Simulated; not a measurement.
One crystal and one scan (frozen-phonon scan) at two levels, PBE (plane waves to 420 eV, PAW, scalar-relativistic) and PBEsol (plane waves to 420 eV, PAW, scalar-relativistic), each from its own relaxed cell and on its own mesh. The cell shown is that of PBE.

Relaxed SnS (rock salt):

```yaml
crystal:
  lattice:
    - [0.00000, 5.84874, 5.84874]
    - [2.92437, 0.00000, 2.92437]
    - [2.92437, 2.92437, 0.00000]
  atoms:
    - { symbol: Sn, position: [0.25000, 0.50000, 0.50000] }
    - { symbol: Sn, position: [0.75000, 0.50000, 0.50000] }
    - { symbol: S, position: [0.00000, 0.00000, 0.00000] }
    - { symbol: S, position: [0.50000, 0.00000, 0.00000] }
```

A phonon eigenvector at L = (0.5, 0.0, 0.0) is frozen into this cell: atom i moves by Q times the vector below, so Q is the largest atomic displacement, in Å. The cell is held. (q is in reciprocal vectors of the primitive cell; the cell shown is doubled to hold the pattern.)

| atom | x | y | z |
|---|---|---|---|
| Sn1 | -0.577 | 0.577 | 0.577 |
| Sn2 | 0.577 | -0.577 | -0.577 |

Atoms not listed stay in place.

SnS was relaxed with its symmetry unable to fall. The relaxation of SnS began in P3_121 and ended in this group. This is one of several known forms of SnS; the measured ambient cells at hand have space group No. 62. As the smearing reaches across the gap at some points, energies and forces of such displacements shift with the k mesh and the smearing. At both levels this rock-salt cell is a saddle, held by its symmetry: a phonon at X, not scanned here, is imaginary. Percentages come from the unrounded values.

Results of PBE:

Lattice constant a (Å): 5.849
Harmonic wavenumber from the curvature (finite differences) (cm⁻¹ (negative: imaginary)): 138
Shape of the curve: a single well with its minimum at or next to zero displacement

Question: What does PBEsol give for the same quantities?

Answer: 
| quantity | PBEsol | PBE − PBEsol |
|---|---|---|
| Lattice constant a (Å) | 5.744 | +0.105 (+1.8 %) |
| Harmonic wavenumber from the curvature (finite differences) (cm⁻¹ (negative: imaginary)) | 142 | -4 (-3 %) |

PBE gives the higher value for: lattice constant a. PBE gives the lower value for: harmonic wavenumber from the curvature. In PBE, without spin-orbit coupling, the sampled bands of SnS come within about 0.03 eV of each other. Both give the same shape of the curve: a single well with its minimum at or next to zero displacement.

(A displaced cell: forces are minus the slopes of the energy, force constants its curvatures, and phonons follow from these.)
